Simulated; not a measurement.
RaIn (CsCl-type structure)

The computed numbers are results of PBEsol, scalar-relativistic (no spin polarisation) in a plane-wave PAW code at 600 eV, 8×8×8 k-mesh, Gaussian smearing of 0.05 eV; PAW files: the program's generated set soft_2.

```cif
data_structure
_symmetry_space_group_name_H-M 'Pm-3m'
_symmetry_Int_Tables_number 221
_cell_length_a 4.2811
_cell_length_b 4.2811
_cell_length_c 4.2811
_cell_angle_alpha 90.000
_cell_angle_beta 90.000
_cell_angle_gamma 90.000
_cell_volume 78.46
loop_
_atom_site_label
_atom_site_type_symbol
_atom_site_symmetry_multiplicity
_atom_site_Wyckoff_symbol
_atom_site_fract_x
_atom_site_fract_y
_atom_site_fract_z
_atom_site_occupancy
Ra1 Ra 1 a 0.00000 0.00000 0.00000 1
In1 In 1 b 0.50000 0.50000 0.50000 1
```

This is a trial structure made by placing the elements on a prototype's sites, so it needn't be the stable form.

The cell above was scaled in volume, its shape and atoms being fixed by the lattice's symmetry. Energies are counted from the cell above.

The cell is relaxed to zero pressure at this level.

```
V (Å³/atom)  ΔE (meV/atom)  P from the stress (GPa)
     37.662           4.68                     1.05
     38.446           1.04                     0.49
     39.231           0.00                     0.00
     40.015           1.22                    -0.43
     40.800           4.44                    -0.82
```

Task: Do the energies and the pressures agree? Compare −ΔE/ΔV between neighbouring points (1 meV/Å³ = 0.1602 GPa) with the mean of their pressures.

Result: 
```json
{"interval (Å³/atom)": "37.66 to 38.45", "−ΔE/ΔV (GPa)": "0.7", "mean P (GPa)": "0.8"}
{"interval (Å³/atom)": "38.45 to 39.23", "−ΔE/ΔV (GPa)": "0.2", "mean P (GPa)": "0.2"}
{"interval (Å³/atom)": "39.23 to 40.02", "−ΔE/ΔV (GPa)": "-0.2", "mean P (GPa)": "-0.2"}
{"interval (Å³/atom)": "40.02 to 40.80", "−ΔE/ΔV (GPa)": "-0.7", "mean P (GPa)": "-0.6"}
```
They differ by 0.04 GPa at most.

Task: What do the two routes give for V0, B0 and B0′?

Result: A third-order Birch–Murnaghan fit of the energies: V0 = 39.18 Å³/atom, B0 = 23 GPa, B0′ = 5.6. A polynomial of P in ln V, with B = −dP/d ln V at P = 0: V0 = 39.23 Å³/atom, B0 = 23 GPa, B0′ = 5.2.

B0·V0 = 23.3 GPa × 39.18 Å³ = 5.71 eV/atom sets the scale: near the minimum ΔE ≈ ½ B0 V0 x², with x = V/V0 − 1, and a pressure of 0.23 GPa squeezes the volume by about 1 %. At the ends of the curve: x = −3.9 % predicts 4.3 meV/atom and the run gives 4.7; x = +4.1 % predicts 4.9 meV/atom and the run gives 4.4. Compression costs more and expansion less than the parabola says, since the crystal stiffens as it shrinks; B0′ measures that.

Spin–orbit coupling, which matters for such heavy elements, is left out. The run is a metal.

Timing: 5 of the runs behind this (PBEsol single point; inputs of 2 atoms) took 3 to 8.7 s of wall time each (median 3.3 s), on 4 threads (processor not recorded). The program was a development build.
